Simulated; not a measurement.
Consider the following.

SnO$_{2}$:
```yaml
crystal:
  lattice:
    - [3.21643, 0.00000, 0.00000]
    - [-1.60821, 2.78551, 0.00000]
    - [0.00000, 0.00000, 4.59343]
  atoms:
    - { symbol: Sn, position: [0.00000, 0.00000, 0.00000] }
    - { symbol: O, position: [0.33333, 0.66667, 0.22003] }
    - { symbol: O, position: [0.66667, 0.33333, 0.77997] }
```

This is the PBE+D3(BJ)-relaxed structure.

Task: All from the unnamed program at the PBE+D3(BJ) level (PAW), unless another level is named. Give the Born charges (a third of the trace).

Result: Sn +3.71, O -1.85 e.

Task: Give the static dielectric constant ε0 (ions relaxed, cell fixed).

Result: 11.1 (xx = yy), 3.91 (zz).

Task: Give the electronic dielectric constant ε∞ (DFPT).

Result: 4.62 (xx = yy), 2.95 (zz).

Task: And the Bader charges?

Result: Sn +2.36, O -1.18 e.

Space group P-3m1 (CdI2 type). The cell is a constructed one: a structure type filled with these elements; neither database checked (COD, Materials Project) lists it. It is not the phase usual at ambient conditions (space group No. 136). Symmetry was held in the PBE+D3(BJ) relaxation; phonons on a q-mesh show no instability. Spin–orbit coupling is left out wherever it is not named.

Potentials: the later of the program's two PAW sets.
